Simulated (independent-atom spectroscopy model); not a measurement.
Peak areas are calculated for a homogeneous solid (computed cross sections, dipole angular factors, TPP-2M paths, tabulated binding energies of the elements, no chemical shifts). The TPP-2M gap parameter is set to 0, which shortens the paths if the solid is an insulator. At this photon energy non-dipole terms are ignored and TPP-2M is extrapolated. Listed are full shells bound by more than 14 eV, with kinetic energy above 150 eV and area above 1 % of the strongest (a doublet is listed only if both partners pass the cuts on binding and kinetic energy, and then whole if its stronger partner passes 1 %); Auger lines and the 2s levels of N, O and F are left out, and shallow levels are bands in real solids. Conditions: photon energy 5414.7 eV, 60° between source and analyser; density 4.493 g/cm³.

Q: Every element of the compound shows at least one peak. Which elements are present, and in what ratio?

```tsv
binding energy (eV)	relative intensity
22.7	1.2
27.0	2.1
64.5	4.1
69.0	2.1
70.0	1.5
77.5	4.9
79.8	3.6
83.1	2.3
99.9	3.9
104.0	3.2
127.0	2.1
161.3	12.0
172.4	6.6
182.0	16.8
189.0	9.2
232.3	7.4
257.0	17.7
358.8	21.3
378.2	15.9
576.6	21.4
680.2	11.0
726.6	26.5
740.5	19.1
802.2	8.8
1003.0	52.1
1071.0	28.5
1211.0	26.8
1550.0	100.0
1596.0	53.9
1782.0	80.6
2295.0	79.0
2385.0	57.2
2847.0	52.7
3279.0	22.0
3562.0	13.8
```

In this model the signal per atom, relative to the largest, is 0.330 for the peak at 1003.0, 0.316 for the peak at 1550.0, 1.00 for the peak at 2295.0.

A: Cs₂HgBr₄. Assignments: 22.7 Cs 5s, 27.0 Br 4s, 64.5 Hg 5p3/2, 69.0 Br 3d5/2, 70.0 Br 3d3/2, 77.5 Cs 4d5/2, 79.8 Cs 4d3/2, 83.1 Hg 5p1/2, 99.9 Hg 4f7/2, 104.0 Hg 4f5/2, 127.0 Hg 5s, 161.3 Cs 4p3/2, 172.4 Cs 4p1/2, 182.0 Br 3p3/2, 189.0 Br 3p1/2, 232.3 Cs 4s, 257.0 Br 3s, 358.8 Hg 4d5/2, 378.2 Hg 4d3/2, 576.6 Hg 4p3/2, 680.2 Hg 4p1/2, 726.6 Cs 3d5/2, 740.5 Cs 3d3/2, 802.2 Hg 4s, 1003.0 Cs 3p3/2, 1071.0 Cs 3p1/2, 1211.0 Cs 3s, 1550.0 Br 2p3/2, 1596.0 Br 2p1/2, 1782.0 Br 2s, 2295.0 Hg 3d5/2, 2385.0 Hg 3d3/2, 2847.0 Hg 3p3/2, 3279.0 Hg 3p1/2, 3562.0 Hg 3s. Intensity over signal per atom gives Cs 52.1/0.330 ≈ 160, Br 100.0/0.316 ≈ 320, Hg 79.0/1.00 ≈ 79, in the ratio 2 : 4 : 1.
